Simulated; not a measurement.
Data:

Ag$_{3}$P$_{11}$:
```
Ag3P11
1.0
    6.46007     3.76395     0.00000
   -6.46007     3.76395     0.00000
   -3.16050     0.00000     5.69975
Ag P
3 11
Cartesian
 -2.77920   3.76395   0.19446
 -1.36940   3.76395   4.56456
  6.42177   3.76395   0.01964
  3.88883   3.76395   0.21378
 -0.28222   3.76395   0.25245
 -7.69752   3.76395   4.19012
 -1.40793   5.67652   3.03826
 -1.40793   1.85139   3.03826
  1.79386   4.89349   2.89651
  1.79386   2.63442   2.89651
 -3.02141   1.69002   1.53734
 -3.02141   5.83789   1.53734
  0.19638   5.50264   1.49096
  0.19638   2.02527   1.49096
```

This is the PBEsol-relaxed structure. Tensor components refer to the Cartesian frame of this cell.

Q: All from the unnamed program at the PBEsol level (PAW), unless another level is named. Estimate the Born charges (a third of the trace).

A: Ag +0.16 to +0.44, P -0.76 to +0.24 e.

Q: What about the Bader charges?

A: Ag +0.11 to +0.14, P -0.12 to +0.03 e.

Q: Next, the electronic dielectric constant ε∞ (DFPT)?

A: 13.4 (xx), 13.0 (yy), 12.6 (zz).

Space group Cm. The workflow started from a Materials Project entry (that database holds measured and hypothetical structures alike); the Crystallography Open Database files this formula in space group No. 8, but the cells were not matched. Whether it is the stable phase at ambient conditions was not checked. The PBEsol relaxation kept the symmetry of its start; whether a distortion lowers the energy is not shown. The run is not spin-polarised. Spin–orbit coupling is left out wherever it is not named.

Potentials: the later of the program's two PAW sets.
